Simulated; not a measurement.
RaSe in the zincblende structure

Method: r²SCAN, scalar-relativistic; no spin polarisation; PAW, 600 eV, Γ-centred 6×6×6 mesh, 0.05 eV Gaussian smearing; PAW files: the program's generated set soft_2.

```xyz
2
Lattice="0.0000 3.7594 3.7594 3.7594 0.0000 3.7594 3.7594 3.7594 0.0000" Properties=species:S:1:pos:R:3 pbc="T T T"
Ra    0.0000    0.0000    0.0000
Se    1.8797    1.8797    1.8797
```

This is a trial structure: the heavier alkaline earths' oxides and chalcogenides take the rock-salt structure.

Elastic constants come from the stress of slightly strained cells with relaxed atoms, in GPa, Voigt order xx, yy, zz, yz, xz, xy in the Cartesian frame of the vectors above.

```
24.30 22.57 22.57  0.00  0.00  0.00
22.57 24.30 22.57  0.00  0.00  0.00
22.57 22.57 24.30  0.00  0.00  0.00
 0.00  0.00  0.00  4.98  0.00  0.00
 0.00  0.00  0.00  0.00  4.98  0.00
 0.00  0.00  0.00  0.00  0.00  4.98
```

Work out the Voigt, Reuss and Hill moduli.

Voigt: K = (C11 + C22 + C33 + 2(C12 + C13 + C23))/9 = 23 GPa, G = (C11 + C22 + C33 − C12 − C13 − C23 + 3(C44 + C55 + C66))/15 = 3.3 GPa. Reuss, from the compliances S = C⁻¹: K = 23 GPa, G = 1.7 GPa. Hill means: K = 23 GPa, G = 2.5 GPa.

And Young's modulus, Poisson's ratio, Pugh's ratio and the anisotropy?

E = 9KG/(3K + G) = 7.3 GPa, ν = (3K − 2G)/(6K + 2G) = 0.45, K/G = 9.17 (over the 1.75 that Pugh's rule, made for metals, takes as the line between brittle and ductile), universal anisotropy index 5G_V/G_R + K_V/K_R − 6 = 4.7. The eigenvalues of C are 1.7, 1.7, 5.0, 5.0, 5.0, 69 GPa, all positive.

What sound velocities and Debye temperature follow for a polycrystal?

With a density of 4.766 g/cm³ (mean mass 152.5 u, 53.13 Å³/atom), K = 23.15 and G = 2.53 GPa from the unrounded constants, v_l = √((K + 4G/3)/ρ) = 2360 m/s and v_t = √(G/ρ) = 730 m/s. The mean [(1/v_l³ + 2/v_t³)/3]^(−1/3) is 830 m/s, and θ_D = (ħ/k_B)(6π²/V)^(1/3) v_m ≈ 66 K, with V the volume an atom. This is the low-temperature, elastic estimate.

The equation of state, an independent route, gives B0 = 23 GPa, against 23 GPa here.

No spin–orbit coupling, a notable omission for heavy elements.

Wall time of the runs with 2 atoms in the input, where recorded: r2SCAN single point (6 runs), 6.8 to 37 s each; r2SCAN elastic-constant run, 2 min. They ran on 2 threads of Arm Neoverse V2. Launch command: `dft run input.yaml --threads 2 --pin off --max-ram 3072MiB --backend cpu --events-out ev --progress --plain --runs-dir out`. This isn't a like-for-like benchmark. The hosts were shared with other jobs. The program was a development build.
